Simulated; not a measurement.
Input file for the program:

Input:
```yaml
crystal:
  lattice:
    - [4.29037, 0.0, 0.0]
    - [0.0, 4.29037, 0.0]
    - [0.0, 0.0, 12.135]
  atoms:
    - { symbol: In, position: [0.0, 0.0, 0.0] }
    - { symbol: As, position: [0.5, 0.0, 0.124628] }
    - { symbol: In, position: [0.5, 0.5, 0.249256] }
    - { symbol: As, position: [0.0, 0.5, 0.373884] }
    - { symbol: In, position: [0.0, 0.0, 0.498513] }
    - { symbol: As, position: [0.5, 0.0, 0.623141] }
    - { symbol: Ga, position: [0.5, 0.5, 0.748513] }
    - { symbol: Sb, position: [0.0, 0.5, 0.874628] }
kpoints:
  mp_grid: { grid: [6, 6, 2] }
basis: { xc_grid: 2 }
hamiltonian:
  xc: pbesol
  pseudopotentials: { paw: { folder: ./paw }, kind: paw }
scf:
  occupations: { method: gaussian, width: 0.05 }
relax:
  f_tol: 0.02
  max_steps: 150
  cell: {}
output: { eigenvalues: true }
```

Output (shortened):

```
Pseudopotential: In, paw, valence charge 13
Pseudopotential: As, paw, valence charge 15
Pseudopotential: Ga, paw, valence charge 13
Pseudopotential: Sb, paw, valence charge 15
Functional definition: PBEsol
Crystal: 8 atoms, lattice volume = 223.372 Å³
Basis set: ecut = 420 eV, 4361 PW (Γ), exchange–correlation on 60×60×180 points (8 copies of the dense FFT grid, shifted against one another)
Bands: 68, of which v1, the nominal top of the filled ones, is band 56 counted from 1 (55 counted from 0)
Symmetry: 4 space group operations
Space group: Pmm2 (ITA 25), of the structure as read, at distance tolerance 6.1e-5 Å
k-points: 32 of 72
SCF 1 converged in 13 iterations: F = -41167.900828 eV  dr2 = 2.38e-8
relax step   1: F+E_penalty+E_count = -41167.90082830 eV  Δ(F+E_penalty+E_count) = +0.000e0 eV  max|allowed force component| = 1.514e0 eV/Å  Δτ_max = 0.0000 Å  P = +1.354 GPa  Ω = 223.372 Å³  (13 SCF iters, dr2 threshold 1.00e-7 eV, accepted)
Crystal: 8 atoms, lattice volume = 228.206 Å³
Basis set: ecut = 420 eV, 4453 PW (Γ), exchange–correlation on 60×60×180 points (8 copies of the dense FFT grid, shifted against one another)
SCF 2 converged in 7 iterations: F = -41168.130215 eV  dr2 = 3.04e-7
relax step   2: F+E_penalty+E_count = -41168.13021550 eV  Δ(F+E_penalty+E_count) = -2.294e-1 eV  max|allowed force component| = 7.418e-1 eV/Å  Δτ_max = 0.1948 Å  P = -0.403 GPa  Ω = 228.206 Å³  energy of the carried Pulay correction = -6.245e-4 eV  (7 SCF …
Crystal: 8 atoms, lattice volume = 226.555 Å³
Basis set: ecut = 420 eV, 4393 PW (Γ), exchange–correlation on 60×60×180 points (8 copies of the dense FFT grid, shifted against one another)
SCF 3 converged in 6 iterations: F = -41168.172134 eV  dr2 = 6.73e-7
relax step   3: F+E_penalty+E_count = -41168.17213434 eV  Δ(F+E_penalty+E_count) = -4.192e-2 eV  max|allowed force component| = 1.852e-1 eV/Å  Δτ_max = 0.0660 Å  P = -0.016 GPa  Ω = 226.555 Å³  energy of the carried Pulay correction = -4.127e-4 eV  (6 SCF …
Crystal: 8 atoms, lattice volume = 226.456 Å³
Basis set: ecut = 420 eV, 4373 PW (Γ), exchange–correlation on 60×60×180 points (8 copies of the dense FFT grid, shifted against one another)
SCF 4 converged in 5 iterations: F = -41168.176364 eV  dr2 = 2.15e-7
relax step   4: F+E_penalty+E_count = -41168.17636382 eV  Δ(F+E_penalty+E_count) = -4.229e-3 eV  max|allowed force component| = 3.923e-2 eV/Å  Δτ_max = 0.0222 Å  P = -0.005 GPa  Ω = 226.456 Å³  energy of the carried Pulay correction = -4.000e-4 eV  (5 SCF …
Crystal: 8 atoms, lattice volume = 226.445 Å³
Basis set: ecut = 420 eV, 4369 PW (Γ), exchange–correlation on 60×60×180 points (8 copies of the dense FFT grid, shifted against one another)
SCF 5 converged in 5 iterations: F = -41168.176553 eV  dr2 = 2.96e-8
relax step   5: F+E_penalty+E_count = -41168.17655312 eV  Δ(F+E_penalty+E_count) = -1.893e-4 eV  max|allowed force component| = 5.601e-3 eV/Å  Δτ_max = 0.0038 Å  P = -0.002 GPa  Ω = 226.445 Å³  energy of the carried Pulay correction = -3.986e-4 eV  (5 SCF …
Crystal: 8 atoms, lattice volume = 226.445 Å³
SCF 6 converged in 6 iterations: F = -41168.176984 eV  dr2 = 3.95e-11
relax step   6: F+E_penalty+E_count = -41168.17698356 eV  Δ(F+E_penalty+E_count) = -4.304e-4 eV  max|allowed force component| = 5.587e-3 eV/Å  Δτ_max = 0.0000 Å  P = -0.002 GPa  Ω = 226.445 Å³  stress off target by 2.77e-2 GPa  SCF on the basis re-selected at …
SCF converged after 6 iterations
Free energy (F): -41168.176984 eV
Harris-Foulkes:  -41168.176984 eV  (|F-HF|=6.55e-11)
Internal energy: -41168.176387 eV  (E = F + TS)
E sigma→0 (E₀):  -41168.176685 eV
Entropy (-TS):   -0.000597 eV (-0.075 meV/atom)
Fermi energy:    7.516698 eV
--- Per-component energies (eV) ---
  E_band       = -1242.375658
  E_kinetic    = 1225.479273
  E_local      = -13957.662194  (includes V_loc(G=0)·N_el)
  E_nonlocal   = 109.623079
  E_hartree    = 6977.753932
  E_xc         = -794.435430
  E_vxc        = -634.992431  (∫ρ·V_xc dr)
  E_paw        = -24749.789371  (= ΣΔE_a)
  E_vpaw       = -1940.331963  (= ΣTr[D̂ρ^β])
  E_aug_tail   = 0.000363  (compensation charges beyond the density's cutoff)
  E_ewald      = -9983.947873
  E_core_change = 4.801835  (= ΣΔE_core)
  E_smearing   = -0.000597  (= −TS)
  E_closure    = 0.000000  (closes the sum)
  Σ components = -41168.176984   (vs F -41168.176984, Δ=0.00e0)
--- Forces (eV/Å), atoms counted from 1 ---
  atom   1  In     0.00000000     0.00000000    -0.00453647
  atom   2  As     0.00000000     0.00000000     0.00274913
  atom   3  In     0.00000000     0.00000000    -0.00349315
  atom   4  As     0.00000000     0.00000000     0.00429350
  atom   5  In     0.00000000     0.00000000    -0.00338952
  atom   6  As     0.00000000     0.00000000     0.00558671
  atom   7  Ga     0.00000000     0.00000000    -0.00382624
  atom   8  Sb     0.00000000     0.00000000     0.00261640
  max |Σ_I F_I| component: 3.74e-7 eV/Å
--- Stress (GPa, compression-positive) ---
        0.021901       0.000000       0.000000
        0.000000      -0.027664       0.000000
        0.000000       0.000000       0.000182
  P = ⅓ Tr σ = -0.0019 GPa (-0.019 kbar)
--- Band table (eV; the first three rows and the last of 32) ---
  k-point 0: bands = ["-27.8276", "-27.8232", "-27.8169", "-27.8131", "-27.8078", "-27.7565", "-27.7558", "-27.7528", "-27.7474", "-27.7473", "-27.7128", "-27.7116", "-27.7114", "-27.7055", "-27.7037", "-20.9140", "-20.9095", "-20.9053", "-20.8949", …
  k-point 1: bands = ["-27.8276", "-27.8232", "-27.8169", "-27.8131", "-27.8078", "-27.7565", "-27.7558", "-27.7528", "-27.7474", "-27.7473", "-27.7128", "-27.7116", "-27.7114", "-27.7055", "-27.7037", "-20.9140", "-20.9095", "-20.9053", "-20.8949", …
  k-point 2: bands = ["-27.8275", "-27.8233", "-27.8169", "-27.8131", "-27.8078", "-27.7565", "-27.7557", "-27.7529", "-27.7475", "-27.7472", "-27.7128", "-27.7115", "-27.7115", "-27.7054", "-27.7037", "-20.9140", "-20.9097", "-20.9050", "-20.8939", …
  k-point 31: bands = ["-27.8269", "-27.8235", "-27.8171", "-27.8133", "-27.8075", "-27.7568", "-27.7552", "-27.7530", "-27.7476", "-27.7469", "-27.7130", "-27.7116", "-27.7109", "-27.7051", "-27.7039", "-20.9157", "-20.9103", "-20.8995", "-20.8901", …
--- Relaxed structure (5 steps of the walk, 5 accepted, 1 SCFs on fresh bases) ---
  F+E_penalty+E_count = -41168.17698356 eV   max|allowed force component| = 5.587e-3 eV/Å   (the final SCF, on the basis selected at the relaxed cell)
  cell:  # Å, volume = 226.4451 Å³
    - [4.32089137474939, 0.0, 8.76254057369413e-18]
    - [0.0, 4.29654058650256, 0.0]
    - [2.4784209721254405e-17, 0.0, 12.197496718049848]
  atoms:
    - { symbol: In, position: [2.174252587846914e-18, 0.0, 0.004615975268891297] }
    - { symbol: As, position: [0.49999999999999994, -2.1382117680737565e-50, 0.12841218483541114] }
    - { symbol: In, position: [0.49999999999999994, 0.5, 0.2540074131968568] }
    - { symbol: As, position: [1.8359592390177877e-18, 0.5, 0.37778177272860036] }
    - { symbol: In, position: [2.1230819056344854e-18, 0.0, 0.5030203390391795] }
    - { symbol: As, position: [0.49999999999999994, 0.0, 0.6279630632171331] }
    - { symbol: Ga, position: [0.49999999999999994, 0.5, 0.7365337876960445] }
    - { symbol: Sb, position: [-6.782581480431613e-18, 0.5, 0.860228464017883] }
```

Cost: very roughly 6 core-minutes on shared cores.

The start of the workflow was typed in or built on a structure type; neither database checked (COD, Materials Project) lists it. Whether it is the stable phase at ambient conditions was not checked. The PBEsol relaxation kept the symmetry of its start; its stability against distortions is not shown here. Spin–orbit coupling is left out wherever it is not named.

Potentials: the earlier of the program's two PAW sets. The files were generated under PBE; for other functionals the program regenerates the frozen cores, and for LDA and PBEsol the local potential too.

The program is a plane-wave DFT code.
